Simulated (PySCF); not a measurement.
CrFO2 (SMILES [O]=[Cr](=[O])[F], multiplicity 2): values from several kinds of calculation

**Molecular properties.** Dipole moment: 0.52 D (PBE/def2-TZVPD, PySCF) [1]. Dipole moment: 0.52 D (PBE/def2-TZVPD, PySCF) [2]. Dipole moment: 0.47 D (PBE0/def2-TZVPD, PySCF) [1]. Mean static polarisability: 37.3 bohr³ (PBE/def2-TZVPD, PySCF) [1]. Mean static polarisability: 37.7 bohr³ (PBE/def2-TZVPD, PySCF) [2]. Mean static polarisability: 35.5 bohr³ (PBE0/def2-TZVPD, PySCF) [1].

[1] gas phase, geometry PBE0-D3(BJ)/def2-SVP. [2] gas phase, geometry B3LYP-D3(BJ)/def2-SVP. Both geometries are planar (C2v) and not energy minima, so the relaxed molecule's values, above all its dipole moment, may differ.

Levels differ between rows, so values are not all on one footing.
